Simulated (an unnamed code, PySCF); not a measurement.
A molecule has these computed properties:

| Quantity | Value |
|---|---|
| dipole moment (r2SCAN/def2-TZVPD, PySCF; gas phase, geometry B3LYP-D3(BJ)/def2-TZVP) | 3.12 D |
| mean static polarisability (PBE/def2-TZVPD, PySCF; gas phase, geometry B3LYP-D3(BJ)/def2-TZVP) | 41.8 bohr³ |
| dipole moment (ωB97X/def2-TZVPD, PySCF; gas phase, geometry B3LYP-D3(BJ)/def2-TZVP) | 3.36 D |
| dipole moment (PBE/def2-TZVPD, PySCF; gas phase, geometry B3LYP-D3(BJ)/def2-TZVP) | 3.05 D |
| atomisation energy (CCSD(T)/CBS(def2-TZVPP,def2-QZVPP) + [CCSDT(Q) - CCSD(T)]/def2-SVP, the unnamed code; electronic, to ground-state atoms. No spin-orbit coupling) | 205.4 kcal/mol |
| mean static polarisability (ωB97X/def2-TZVPD, PySCF; gas phase, geometry B3LYP-D3(BJ)/def2-TZVP) | 39.0 bohr³ |
| mean static polarisability (r2SCAN/def2-TZVPD, PySCF; gas phase, geometry B3LYP-D3(BJ)/def2-TZVP) | 40.1 bohr³ |

### Question
Identify it.
(A) Cl3Sb (SMILES [Cl][Sb]([Cl])[Cl])
(B) F2Sb (SMILES [F][Sb][F], multiplicity 2)
(C) CF2 (SMILES F[C]F)
(D) H2ClSb (SMILES [Cl][SbH2])

### Answer
B, F2Sb (SMILES [F][Sb][F], multiplicity 2). The others differ: CF2 (SMILES F[C]F) has dipole moment 0.73 D (PBE/def2-TZVPD, PySCF) and mean static polarisability 17.8 bohr³ (PBE/def2-TZVPD, PySCF); H2ClSb (SMILES [Cl][SbH2]) has mean static polarisability 58.2 bohr³ (r2SCAN/def2-TZVPD, PySCF; gas phase, geometry PBE0-D3(BJ)/def2-TZVP) and dipole moment 2.35 D (r2SCAN/def2-TZVPD, PySCF; gas phase, geometry PBE0-D3(BJ)/def2-TZVP); Cl3Sb (SMILES [Cl][Sb]([Cl])[Cl]) has mean static polarisability 88.9 bohr³ (PBE/def2-TZVPD, PySCF; gas phase, geometry r2SCAN-D4/def2-SVP) and dipole moment 2.66 D (PBE/def2-TZVPD, PySCF; gas phase, geometry r2SCAN-D4/def2-SVP).

The unnamed code is an electronic-structure program.
